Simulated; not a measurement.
Si$_{2}$W (MoSi2 or CaC2 type), relaxed and computed with several functionals (plane waves, PAW).

```json
[
 {"functional": "PBEsol", "a (Å)": "3.203", "c (Å)": "7.816", "V (Å³/atom)": "13.36", "ΔH_f (eV/atom)": "-0.45", "B₀ by P(V) fit (GPa)": "231"},
 {"functional": "r²SCAN", "a (Å)": "3.211", "c (Å)": "7.805", "V (Å³/atom)": "13.41", "ΔH_f (eV/atom)": "-0.31", "B₀ by P(V) fit (GPa)": "232"},
 {"functional": "LDA", "a (Å)": "3.185", "c (Å)": "7.772", "V (Å³/atom)": "13.14", "ΔH_f (eV/atom)": "-0.44", "B₀ by P(V) fit (GPa)": "238"},
 {"functional": "PBE", "a (Å)": "3.229", "c (Å)": "7.867", "V (Å³/atom)": "13.67", "ΔH_f (eV/atom)": "-0.34", "B₀ by P(V) fit (GPa)": "217"}
]
```

All cells were relaxed under the symmetry of their starts (and spin orders); stability against distortions was not tested throughout. Rows with no word on spin ran without spin polarisation. Spin–orbit coupling is left out wherever it is not named.

Potentials: the later of the program's two PAW sets.

The program is a plane-wave DFT code.

Formation energies count from the lowest solids of the elements computed at the same level, not from gases.
